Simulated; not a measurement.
## Is this Sc₂SiF₂ stable against decomposition?

Theory: DFT PBE, scalar-relativistic, plane waves, PAW. All cells share a 420 eV cutoff and Γ-centred k meshes spaced at most about 0.3 Å⁻¹ (about 0.25 or finer for metals, 2π included). No spin polarisation.

Energies over the elements count from the elements' standard structures at the same level (F₂ as a molecule), with no fitted energy shifts.

All energies are static (0 K, no zero-point motion).

The competitors are the elements and 5 reference phases of this chemical system (from databases or known types: Sc5Si3, ScF3, ScSi, ScSi2, SiF4), relaxed at the same level; other known phases may be missing.

The candidate was reached from: Ho2SeO2 type (P-3m1).

```cif
data_structure
_symmetry_space_group_name_H-M 'P-3m1'
_symmetry_Int_Tables_number 164
_cell_length_a 3.7471
_cell_length_b 3.7471
_cell_length_c 6.3831
_cell_angle_alpha 90.000
_cell_angle_beta 90.000
_cell_angle_gamma 120.000
_cell_volume 77.61
loop_
_atom_site_label
_atom_site_type_symbol
_atom_site_symmetry_multiplicity
_atom_site_Wyckoff_symbol
_atom_site_fract_x
_atom_site_fract_y
_atom_site_fract_z
_atom_site_occupancy
Sc1 Sc 2 d 0.33333 0.66667 0.24860 1
Si1 Si 1 a 0.00000 0.00000 0.00000 1
F1 F 2 d 0.33333 0.66667 0.60284 1
```

Question: Is it stable, and against what?

Answer: Not stable. Its formation energy is -2.243 eV/atom. The lowest competing mixture at this composition is this:

```
 phase         space group             source  share of atoms  ΔE_f (eV/atom)
  ScF3     Pm-3m (No. 221)  Materials Project          0.5333          -3.968
  ScSi       Cmcm (No. 63)  Materials Project          0.2000          -0.839
Sc5Si3  P6_3/mcm (No. 193)  Materials Project          0.2667          -0.771
```

The mixture lies at -2.490 eV/atom, and the candidate lies 0.25 eV/atom above it. The candidate matches no cell in the subsets of the Crystallography Open Database and the Materials Project at hand. The margin is far too high for a likely synthesis.
